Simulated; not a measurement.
**Property card for SnSe**

SnSe:
```cif
data_SeSn
_chemical_formula_sum 'Sn1 Se1'
_space_group_name_H-M_alt 'P 1'
_space_group_IT_number 1
_cell_length_a 4.28275
_cell_length_b 4.28275
_cell_length_c 4.28275
_cell_angle_alpha 60.000
_cell_angle_beta 60.000
_cell_angle_gamma 60.000
loop_
_space_group_symop_operation_xyz
  'x, y, z'
loop_
_atom_site_label
_atom_site_type_symbol
_atom_site_fract_x
_atom_site_fract_y
_atom_site_fract_z
_atom_site_occupancy
Sn1 Sn 0.00000 0.00000 0.00000 1
Se1 Se 0.50000 0.50000 0.50000 1
```

Space group Fm-3m (No. 225), rock salt; conventional cell a = b = c = 6.057 Å, α = β = γ = 90.00°.

Method: PBE (plane waves, PAW). The cell and atoms are relaxed at this level. Other levels are named where they apply.

### Cell and energy

- Volume per atom: 27.77 Å³
- Density: 5.91 g/cm³
- Formation energy from the elements (no fitted shifts): -42 kJ/mol of atoms

### Electronic structure

Electronic character: no gap, with almost no states at the Fermi level (zero-gap or semimetallic)
Density of states at the Fermi level: 0.00 states/eV per atom (mean over ±0.08 eV)
HSE06 gap on the PBE cell: 0.31 eV (a hybrid on a coarse mesh can open a false gap in a semimetal)
Gap with spin–orbit coupling: about 0.27 eV on the mesh and path
Z2 indices of the occupied bands with spin–orbit coupling: 0;(000)

### Mechanics

- Bulk modulus (Birch–Murnaghan fit): 48.4 GPa
- Pressure derivative B′: 4.2
- Elastic constants (relaxed ions, GPa): C11 = 123, C12 = 11.6, C44 = 16.9
- Mechanical stability: stable (all eigenvalues of C positive)
- Hill bulk and shear moduli: 48.7 and 27.9 GPa
- Young's modulus: 70.3 GPa
- Poisson's ratio: 0.26
- Debye temperature from the elastic constants: 237 K

### Phonons

* **Zone-centre stability**: unstable, softest mode 28i cm⁻¹
* **Dynamical stability on the path**: unstable, down to 28i cm⁻¹

### Charges

* **Bader charges**: Sn +0.87, Se -0.87 e

The workflow started from a Materials Project entry (that database holds measured and hypothetical structures alike); the Crystallography Open Database files this formula in space group No. 225, but the cells were not matched. It is not the phase usual at ambient conditions (space group No. 62). Symmetry was held in the PBE relaxation. As this level gives no gap, shear constants depend on the k-mesh and smearing (Fermi–Dirac, 0.1 eV here). As this level gives no gap, phonon frequencies hold no LO–TO term and depend on the k-mesh and smearing (Fermi–Dirac, 0.1 eV here). The references are the lowest solids computed at this level, not always the standard phases. Scalar-relativistic: spin–orbit coupling is off unless named, which matters more the heavier the elements.

Potentials: the later of the program's two PAW sets.
